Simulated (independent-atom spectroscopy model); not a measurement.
**Ion backscattering of TbPm₃**

Material: TbPm₃, density 7.233 g/cm³ (from a DFT-relaxed cell). Simulated ion backscattering from a thin film (Rutherford cross sections with L'Ecuyer screening, mean atomic weights, no energy loss or resonances); ideal resolution, and atoms about as light as the ion give no peak.

Conditions: 1 MeV ⁴He ions, scattering angle 160°.

| energy (keV) | assignment | relative intensity | kinematic factor | cross section (b/sr) |
| --- | --- | --- | --- | --- |
| 898 | Pm | 100.0 | 0.8984 | 20.0 |
| 907 | Tb | 37.8 | 0.9069 | 22.6 |
